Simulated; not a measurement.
Clean, relaxed (001) surface of Sc2Al, space group P6_3/mmc (No. 194) (top face towards +c; atoms held fixed, by place in the list: 1, 2, 3, 4, 5, 6):

```
CELL_PARAMETERS angstrom
4.89866 0.00000 0.00000
-2.44933 4.24236 0.00000
0.00000 0.00000 27.77958
ATOMIC_POSITIONS crystal
Sc 0.66667 0.33333 0.30598
Al 0.33333 0.66667 0.30598
Sc 0.00000 0.00000 0.36141
Sc 0.33333 0.66667 0.41685
Al 0.66667 0.33333 0.41685
Sc 0.00000 0.00000 0.47228
Sc 0.66667 0.33333 0.52769
Al 0.33333 0.66667 0.52665
Sc 0.00000 0.00000 0.58407
Sc 0.33333 0.66667 0.63313
Al 0.66667 0.33333 0.64519
Sc 0.00000 0.00000 0.69273
```

Method: DFT PBE, scalar-relativistic, plane waves, PAW. Plane waves to 420 eV, a k mesh through Γ of 6×6×1 on the computed 12-atom cell and Gaussian smearing (0.10 eV); no spin polarisation. The cell repeats along c with a dipole correction in the vacuum.

Al (atom) is put at the hollow (over Al) at (0.67, 0.33) site, one adsorbate per 20.8 Å², and relaxed. E_ads counts from the clean slab and the free adsorbate (spin-polarised where it has unpaired electrons); negative means bound. Heights count from the highest slab atom after relaxation. Bonded neighbours lie within 1.25 times the sum of covalent radii (1.35 for H) and, on that scale, within 12 % of the closest. With the adsorbate the cell is lengthened along c to keep the vacuum.

Task: How strongly does it bind, and where does its anchoring atom end?

Result: -3.75 eV; at (0.67, 0.33), 4 bonded neighbours (Al and Sc), largest slab move 0.6 Å.

Task: How high does its anchoring atom sit over the highest slab atom, and what is the shortest contact with the surface?

Result: 0.24 Å; Al–Al 2.57 Å.

Task: The clean face has a work function of 2.69 eV. How does the adsorbate change it?

Result: By +1.22 eV.

Each end is the local minimum or symmetric point that its start leads to.

The adsorbed runs have no spin polarisation, so weakly bound open-shell ends lie too high.

Cost: 4 runs of about 36 core-minutes in all, on Intel Xeon Processor @ 2.50GHz (Skylake/Cascade Lake) (shared hosts).